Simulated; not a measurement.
Ga₃Mo in space group I4/mmm (No. 139; Ga on 2b, Ga on 4d, Mo on 2a) at seven volumes, the unnamed program at the PBEsol level (PAW), shape and atoms relaxed at each. One row is withheld.

```csv
V (Å³/atom),P (GPa)
13.462,?
13.905,10.58
14.349,4.83
14.793,-0.01
15.237,-4.07
15.681,-7.48
16.124,-10.35
```

Fit the shown pressures and predict the withheld one.

Third-order Birch–Murnaghan: P = (3/2)B₀(x^(7/2) − x^(5/2))[1 + (3/4)(B′ − 4)(x − 1)] with x = (V₀/V)^(2/3). Least squares on the six rows gives V₀ = 14.792 Å³/atom, B₀ = 147.5 GPa, B′ = 4.78. At V = 13.462, x = 1.0648 and P = 17.42 GPa. The run itself gave 17.42 GPa.

The cell is a constructed one: a structure type filled with these elements; neither database checked (COD, Materials Project) lists it. Its standing as an ambient phase is unchecked. The PBEsol relaxation kept the symmetry of its start; its stability against distortions is not shown here. No spin polarisation was allowed.

Potentials: the earlier of the program's two PAW sets. The files were generated under PBE; for other functionals the program regenerates the frozen cores, and for LDA and PBEsol the local potential too.
